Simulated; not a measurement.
Mo3Os:
```
Mo3Os
1.0
    3.92004     0.00000     0.00000
    0.00000     3.92004     0.00000
    0.00000     0.00000     3.92004
Mo Os
3 1
Direct
  0.00000   0.50000   0.50000
  0.50000   0.50000   0.00000
  0.50000   0.00000   0.50000
  0.00000   0.00000   0.00000
```

Relaxed with PBEsol. Special points in fractions of this cell's reciprocal vectors: Γ (0.000, 0.000, 0.000); X (0.000, 0.500, 0.000); M (0.500, 0.500, 0.000); R (0.500, 0.500, 0.500).

Q: List the band energies nearest the Fermi level at these points for DFT-PBEsol with PAW potentials.

A: In eV from the Fermi level; about four levels below and three above (degenerate sets whole), none deeper than 8.9 eV; points with the same levels are listed once.

```tsv
k	below	above
Γ	-5.08 -5.08 -5.08 -1.27 -1.27 -1.27	1.52 1.52 3.74 3.74
X	-2.22 -2.22 -1.16 -0.07	0.62 0.62 0.82
M	-2.06 -2.06 -1.99 -0.90	0.47 0.47 0.49
R	-1.50 -1.50 -1.50 -1.11 -1.11 -1.11	1.13 1.13 1.13
```

Space group Pm-3m (Cu3Au type). The cell is a constructed one: a structure type filled with these elements; neither database checked (COD, Materials Project) lists it. COD files the formula under space group No. 223. Whether it is the stable phase at ambient conditions was not checked. The cell was relaxed with PBEsol under the symmetry of its start; its stability against distortions is not shown here. No spin polarisation was allowed. Scalar-relativistic: spin–orbit coupling is off unless named, which matters more the heavier the elements.

Potentials: the earlier of the program's two PAW sets. The files were generated under PBE; for other functionals the program regenerates the frozen cores, and for LDA and PBEsol the local potential too.
